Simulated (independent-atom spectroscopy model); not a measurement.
Ion backscattering of TiBi₆P₂O₁₆

Material: TiBi₆P₂O₁₆, density 7.638 g/cm³ (from a DFT-relaxed cell). Calculated for a thin film: kinematic factor at the mean atomic weight, Rutherford cross section in the laboratory frame with L'Ecuyer screening, area = atoms × cross section. Energy loss, isotope splitting and nuclear resonances are left out, resolution is ideal, and atoms about as light as the ion give no peak.

Input settings:

```yaml
task: "rbs"
elements: ["Ti", "Bi", "P", "O"]
counts: [1, 6, 2, 16]
density: 7.638   # g/cm^3
ion: "He"
ion_energy: 2.0   # MeV
scattering_angle: 170   # deg
```

Conditions: 2 MeV ⁴He ions, scattering angle 170°.

```tsv
energy (keV)	assignment	relative intensity	kinematic factor	cross section (b/sr)
725	O	2.2	0.3625	0.0741
1194	P	1.1	0.5970	0.286
1434	Ti	1.2	0.7170	0.626
1854	Bi	100.0	0.9268	8.89
```

Problem. How do the shares of the listed intensity compare with the atomic fractions?

Solution. Bi: 95.7 % of the intensity, 24.0 % of the atoms; O: 2.1 % of the intensity, 64.0 % of the atoms; Ti: 1.1 % of the intensity, 4.0 % of the atoms; P: 1.0 % of the intensity, 8.0 % of the atoms. The Rutherford cross section grows roughly as Z².
